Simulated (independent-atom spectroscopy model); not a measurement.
Simulated characterisation of Pr₇Ni₃

Density 7.031 g/cm³ (from a DFT-relaxed cell); formula mass 1160 g/mol; mass fractions Pr 84.9 %, Ni 15.1 %.

**Photoelectron survey.** Simulated survey. Each area is atoms × Dirac-Hartree-Slater cross section × dipole angular factor (unpolarised light) × TPP-2M mean free path, with flat transmission and tabulated elemental binding energies, so there are no chemical shifts. The TPP-2M gap parameter is set to 0, which shortens the paths if the solid is an insulator. Listed are full shells bound by more than 14 eV, with kinetic energy above 150 eV and area above 1 % of the strongest (a doublet is listed only if both partners pass the cuts on binding and kinetic energy, and then whole if its stronger partner passes 1 %); Auger lines and the 2s levels of N, O and F are left out, and shallow levels are bands in real solids.

Conditions: photon energy 1253.6 eV, 54.7° between source and analyser.

```
binding energy (eV)  assignment  relative intensity
               22.3       Pr 5p                 4.7
               37.4       Pr 5s                 1.6
               66.2    Ni 3p3/2                 4.7
               68.0    Ni 3p1/2                 2.4
              110.8       Ni 3s                 2.5
              115.1       Pr 4d                53.3
              217.6    Pr 4p3/2                19.0
              236.3    Pr 4p1/2                 8.8
              304.5       Pr 4s                 7.2
              852.7    Ni 2p3/2                21.6
              870.0    Ni 2p1/2                10.8
              928.8    Pr 3d5/2               100.0
              948.3    Pr 3d3/2                65.9
             1008.6       Ni 2s                 5.0
```

**Electron mean free paths.** Computed with TPP-2M (inelastic) and free-atom Dirac partial waves (elastic, transport); the effective attenuation length for overlayers is L = λ(1 − 0.738 ω) with albedo ω = λ/(λ + λ_tr). The TPP-2M gap parameter is set to 0, which shortens the paths if the solid is an insulator. Both formulas are extrapolated above 2 keV.

TPP-2M valence count per formula unit: 93; free-electron plasmon energy 21.6 eV.

| energy (eV) | inelastic λ (nm) | elastic (nm) | transport (nm) | albedo | attenuation length (nm) |
| --- | --- | --- | --- | --- | --- |
| 139 | 0.540 | 0.339 | 1.52 | 0.262 | 0.436 |
| 200 | 0.637 | 0.406 | 1.55 | 0.292 | 0.500 |
| 700 | 1.41 | 0.736 | 3.42 | 0.292 | 1.11 |
| 1000 | 1.84 | 0.885 | 4.97 | 0.270 | 1.47 |
| 1400 | 2.38 | 1.06 | 7.35 | 0.245 | 1.95 |
| 7520 | 9.30 | 2.82 | 72.5 | 0.114 | 8.52 |
| 8000 | 9.80 | 2.93 | 79.5 | 0.110 | 9.00 |
| 10000 | 11.8 | 3.37 | 110 | 0.097 | 11.0 |

**X-ray optical constants.** Calculated from Henke scattering factors for independent atoms, n = 1 − δ + iβ; rough below about 100 eV and near edges. The attenuation length counts photoabsorption alone, and no critical angle is given where β exceeds 0.3 δ.

```tsv
hν (eV)	δ	β	attenuation length (μm)	critical angle (°)
91.84	2.120e-02	1.523e-02	0.0705	–
262	8.187e-03	2.526e-03	0.149	–
757	9.875e-04	2.583e-04	0.505	2.55
1110	6.231e-04	5.120e-04	0.174	–
1600	4.039e-04	1.965e-04	0.314	–
2293.2	2.195e-04	5.797e-05	0.742	1.20
4510.8	5.607e-05	5.451e-06	4.01	0.607
6930.3	2.321e-05	4.913e-06	2.90	0.390
```

The total electron density is 1.81 per Å³.
